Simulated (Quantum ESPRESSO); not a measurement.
```yaml
crystal:
  lattice:
    - [4.15548, 0.00000, 0.00000]
    - [0.00000, 4.15548, 0.00000]
    - [0.00000, 0.00000, 4.15548]
  atoms:
    - { symbol: Hf, position: [0.50000, 0.50000, 0.50000] }
    - { symbol: Pb, position: [0.00000, 0.00000, 0.00000] }
    - { symbol: O, position: [0.00000, 0.50000, 0.50000] }
    - { symbol: O, position: [0.50000, 0.00000, 0.50000] }
    - { symbol: O, position: [0.50000, 0.50000, 0.00000] }
```
The geometry is a computed Materials Project entry, not a measured one. It is HfPbO3 in Pm-3m; whether this form has been observed was not checked. Stability against distortions was not tested. The run has no spin polarisation.

With PBE (a modified build of Quantum ESPRESSO; gradients by PAW reconstruction on its ground state; JTH PAW datasets, 22.5 Ha):

| quantity | PBE |
|---|---|
| Vzz O (a.u.) | -0.240 |

Cores are frozen. Against all-electron runs on small test molecules, this scheme's |Vzz| missed by −2 to +6 % on O.

Task: What does the LDA, on its own JTH datasets and the same geometry, give?

Result: 
```tsv
quantity	LDA	LDA − PBE
Vzz O (a.u.)	-0.272	-0.032
```
